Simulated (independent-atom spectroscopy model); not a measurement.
Calculated for a thin film: kinematic factor at the mean atomic weight, Rutherford cross section in the laboratory frame with L'Ecuyer screening, area = atoms × cross section. Energy loss, isotope splitting and nuclear resonances are left out, resolution is ideal, and atoms about as light as the ion give no peak. Conditions: 2 MeV ⁴He ions, scattering angle 170°.

Problem. Which composition gives this spectrum?

| energy (keV) | relative intensity |
| --- | --- |
| 856 | 3.4 |
| 1592 | 7.4 |
| 1741 | 18.4 |
| 1850 | 100.0 |

In this model the signal per atom, relative to the largest, is 0.0115 for the peak at 856, 0.147 for the peak at 1592, 0.368 for the peak at 1741, 1.00 for the peak at 1850.

A. Tl₂In₂Ga₂F₅
B. Tl₂In₂Ga₃F₅
C. Tl₂InGaF₆
D. Tl₂In₂GaF₆

Solution. C. Assignments: 856 F, 1592 Ga, 1741 In, 1850 Tl. Intensity over signal per atom gives F 3.4/0.0115 ≈ 300, Ga 7.4/0.147 ≈ 50, In 18.4/0.368 ≈ 50, Tl 100.0/1.00 ≈ 100, in the ratio 6 : 1 : 1 : 2.
